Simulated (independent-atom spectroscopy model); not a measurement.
**Ion backscattering of Eu₅Ta₄O₁₅**

Material: Eu₅Ta₄O₁₅, density 8.811 g/cm³ (from a DFT-relaxed cell). Simulated ion backscattering from a thin film (Rutherford cross sections with L'Ecuyer screening, mean atomic weights, no energy loss or resonances); ideal resolution, and atoms about as light as the ion give no peak.

Conditions: 2.3 MeV ⁴He ions, scattering angle 120°.

```
energy (keV)  assignment  relative intensity  kinematic factor  cross section (b/sr)
        1066           O                 4.2            0.4635                 0.104
        2125          Eu                93.3            0.9240                  6.83
        2152          Ta               100.0            0.9358                  9.16
```

Question: How do the shares of the listed intensity compare with the atomic fractions?

Answer: Ta: 50.6 % of the intensity, 16.7 % of the atoms; Eu: 47.2 % of the intensity, 20.8 % of the atoms; O: 2.1 % of the intensity, 62.5 % of the atoms. The Rutherford cross section grows roughly as Z².
